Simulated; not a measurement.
Input:

Input:
```yaml
crystal:
  lattice:
    - [2.2369287969, -3.798554698, 0.0]
    - [2.2369287969, 3.798554698, 0.0]
    - [0.0, 0.0, 4.5262330192]
  atoms:
    - { symbol: Ga, position: [0.6559965261, 0.3440034739, 0.4153499057] }
    - { symbol: Ga, position: [0.3440034739, 0.6559965261, 0.5846500943] }
    - { symbol: Ga, position: [0.8440034739, 0.1559965261, 0.9153499057] }
    - { symbol: Ga, position: [0.1559965261, 0.8440034739, 0.0846500943] }
kpoints:
  mp_grid: { grid: [11, 11, 9] }
  band_path:
    path:
      - [[0.0, 0.0, 0.0], [-0.5, 0.5, 0.0], [-0.3366976969, 0.6633023031, 0.0]]  # Γ-Y-C_0
      - [[0.3366976969, 0.3366976969, 0.0], [0.0, 0.0, 0.0], [0.0, 0.0, 0.5], [0.3366976969, 0.3366976969, 0.5]]  # Σ_0-Γ-Z-A_0
      - [[-0.3366976969, 0.6633023031, 0.5], [-0.5, 0.5, 0.5], [-0.5, 0.5, 0.0]]  # E_0-T-Y
      - [[0.0, 0.0, 0.0], [0.0, 0.5, 0.0], [0.0, 0.5, 0.5], [0.0, 0.0, 0.5], [-0.5, 0.5, 0.5]]  # Γ-S-R-Z-T
    npoints: 10
hamiltonian:
  xc: r2scan
  pseudopotentials: { paw: { folder: ./paw }, kind: paw }
scf:
  n_extra_bands: 8
  convergence: { dr2_threshold: 0.0000000001 }
  occupations: { method: gaussian, width: 0.1 }
checkpoint: { write: metal.run }
output:
  forces: true
  stress: true
  eigenvalues: true
  cutoff_correction: 700 eV
  dos:
    e_range: [-15.0, 12.0]
    de: 0.05
    nscf_kmesh: { grid: [16, 16, 14] }
    projected: { site_lists: { cell: [Ga] } }
```

Output (shortened):

```
Pseudopotential: Ga, paw, valence charge 13
Functional definition: r2SCAN
Crystal: 4 atoms, lattice volume = 76.920 Å³
Basis set: ecut = 500 eV, 1953 PW (Γ), exchange–correlation on 144×144×144 points (64 copies of the dense FFT grid, shifted against one another)
Bands: 34, of which v1, the nominal top of the filled ones, is band 26 counted from 1 (25 counted from 0)
Symmetry: 8 space group operations
Space group: Cmce (ITA 64), of the structure as read, at distance tolerance 4.3e-5 Å
k-points: 180 of 1089
iter 1 solved again at ethr=7.69e-4 eV; its pass at ethr=3.10e-3 eV (dr2=4.00e-1 eV) is discarded
SCF iter   1: F=—  HF=-15160.746791 eV  |F-HF|=—  |Δ(HF+E_count)|=         —  Δρ=3.38e-2  dr2=4.01e-1  dr2_τ=6.22e-3  ethr=7.69e-4  ⟨swp⟩=1.3  Hψ=29684  notcnv=0
preconditioner: auto → Kerker (q_TF=auto, 2.556 Å⁻¹)
SCF iter   2: F=—  HF=-15160.984259 eV  |F-HF|=—  |Δ(HF+E_count)|=   2.37e-1  Δρ=2.44e-2  dr2=2.03e-1  dr2_τ=2.93e-3  ethr=7.69e-4  ⟨swp⟩=3.0  Hψ=12159  notcnv=0
SCF iter   3: F=—  HF=-15161.096767 eV  |F-HF|=—  |Δ(HF+E_count)|=   1.13e-1  Δρ=4.37e-3  dr2=1.24e-2  dr2_τ=2.67e-4  ethr=3.91e-4  ⟨swp⟩=2.0  Hψ=12243  notcnv=0
SCF iter   4: F=—  HF=-15161.084957 eV  |F-HF|=—  |Δ(HF+E_count)|=   1.18e-2  Δρ=2.18e-3  dr2=5.00e-3  dr2_τ=2.23e-5  ethr=2.38e-5  ⟨swp⟩=2.0  Hψ=12242  notcnv=0  defer=3
SCF iter   5: F=—  HF=-15161.086856 eV  |F-HF|=—  |Δ(HF+E_count)|=   1.90e-3  Δρ=9.65e-4  dr2=1.23e-3  dr2_τ=3.50e-6  ethr=9.61e-6  ⟨swp⟩=2.0  Hψ=10619  notcnv=0  defer=3
SCF iter   6: F=—  HF=-15161.086944 eV  |F-HF|=—  |Δ(HF+E_count)|=   8.81e-5  Δρ=2.30e-4  dr2=3.59e-5  dr2_τ=1.70e-7  ethr=2.36e-6  ⟨swp⟩=2.0  Hψ=7204  notcnv=0  defer=3
SCF iter   7: F=—  HF=-15161.086966 eV  |F-HF|=—  |Δ(HF+E_count)|=   2.25e-5  Δρ=6.58e-5  dr2=2.72e-6  dr2_τ=1.71e-8  ethr=6.91e-8  ⟨swp⟩=2.0  Hψ=7206  notcnv=0  defer=3
SCF iter   8: F=—  HF=-15161.086966 eV  |F-HF|=—  |Δ(HF+E_count)|=   2.42e-7  Δρ=9.67e-6  dr2=4.43e-8  dr2_τ=5.44e-10  ethr=5.23e-9  ⟨swp⟩=3.0  Hψ=10897  notcnv=0  defer=3
SCF iter  11: F=-15161.086966 eV  HF=-15161.086966 eV  |F-HF|=4.18e-11  |Δ(HF+E_count)|=  3.82e-10  Δρ=2.37e-7  dr2=5.31e-11  dr2_τ=4.06e-13  ethr=1.00e-12  ⟨swp⟩=4.1  Hψ=20610  notcnv=0
SCF 1 converged in 11 iterations: F = -15161.086966 eV  dr2 = 5.31e-11
NSCF: frozen V_eff on 114 k-points
NSCF: frozen V_eff on 584 k-points
SCF converged after 11 iterations
Free energy (F): -15161.086966 eV
Harris-Foulkes:  -15161.086966 eV  (|F-HF|=4.18e-11)
Internal energy: -15161.083091 eV  (E = F + TS)
E sigma→0 (E₀):  -15161.085029 eV
Entropy (-TS):   -0.003875 eV (-0.969 meV/atom)
Estimated correction to a cutoff of 700 eV: -0.003874 eV
Fermi energy:    9.163198 eV
--- Per-component energies (eV) ---
  E_band       = -197.477441
  E_kinetic    = 443.265433
  E_local      = -5468.272421  (includes V_loc(G=0)·N_el)
  E_nonlocal   = -373.152341
  E_hartree    = 3540.918556
  E_xc         = -229.971984
  E_vxc        = -231.273804  (∫ρ·V_xc dr)
  E_paw        = -8011.861182  (= ΣΔE_a)
  E_vpaw       = -1662.554265  (= ΣTr[D̂ρ^β])
  E_aug_tail   = 0.000140  (compensation charges beyond the density's cutoff)
  E_vtau       = 12.672766  (kinetic-family band-sum trace: ∫τ·v_τ [+ j·A + Jᵃ·Aᵃ] dr)
  E_ewald      = -5059.397030
  E_core_change = -2.612261  (= ΣΔE_core)
  E_smearing   = -0.003875  (= −TS)
  E_closure    = 0.000000  (closes the sum)
  Σ components = -15161.086966   (vs F -15161.086966, Δ=0.00e0)
  [band-id]    e_kinetic+e_local+e_nonlocal+2·e_hartree+e_vxc+e_vpaw+e_augmentation_tail+e_vtau = -197.477382   (vs E_band -197.477441, Δ=5.89e-5)
--- Forces (eV/Å), atoms counted from 1 ---
  atom   1  Ga     0.00000000    -0.00000370     0.00001197
  atom   2  Ga     0.00000000     0.00000370    -0.00001197
  atom   3  Ga     0.00000000     0.00000370     0.00001197
  atom   4  Ga     0.00000000    -0.00000370    -0.00001197
  max |Σ_I F_I| component: 1.73e-18 eV/Å
--- Stress (GPa, compression-positive) ---
       -0.002968       0.000000       0.000000
        0.000000       0.003481       0.000000
        0.000000       0.000000       0.001541
  P = ⅓ Tr σ = 0.0007 GPa (0.007 kbar)
--- Band table (eV; the first three rows and the last of 180) ---
  k-point 0: bands = ["-6.5117", "-6.4995", "-6.4591", "-6.4464", "-6.4302", "-6.4068", "-6.3339", "-6.2819", "-6.2531", "-6.2284", "-6.2220", "-6.2163", "-6.1995", "-6.1654", "-6.1333", "-6.0825", "-6.0210", "-6.0203", "-5.9827", "-5.8986", "-2.5411", …
  k-point 1: bands = ["-6.5056", "-6.5049", "-6.4541", "-6.4535", "-6.4299", "-6.4011", "-6.3358", "-6.3080", "-6.2415", "-6.2376", "-6.2274", "-6.2050", "-6.1852", "-6.1570", "-6.1470", "-6.0703", "-6.0210", "-6.0192", "-5.9839", "-5.9029", "-2.4446", …
  k-point 2: bands = ["-6.5098", "-6.4852", "-6.4662", "-6.4573", "-6.4285", "-6.3972", "-6.3417", "-6.3191", "-6.2732", "-6.2709", "-6.1955", "-6.1826", "-6.1701", "-6.1532", "-6.1457", "-6.0498", "-6.0202", "-6.0174", "-5.9879", "-5.9160", "-2.1551", …
  k-point 179: bands = ["-6.5371", "-6.5171", "-6.4489", "-6.4387", "-6.4378", "-6.4214", "-6.3888", "-6.3603", "-6.2698", "-6.2337", "-6.1739", "-6.1682", "-6.1208", "-6.1155", "-6.1059", "-6.0884", "-6.0204", "-6.0061", "-5.9718", "-5.9557", "0.6888", …
```

Cost: about 100 core-seconds (a rough figure) on shared cores.

The r²SCAN relaxation kept the symmetry of its start; of distortions, only those at the zone centre were tested. Spin–orbit coupling is left out wherever it is not named.

Potentials: the earlier of the program's two PAW sets. The files were generated under PBE; for other functionals the program regenerates the frozen cores, and for LDA and PBEsol the local potential too.

The program is a plane-wave DFT code.
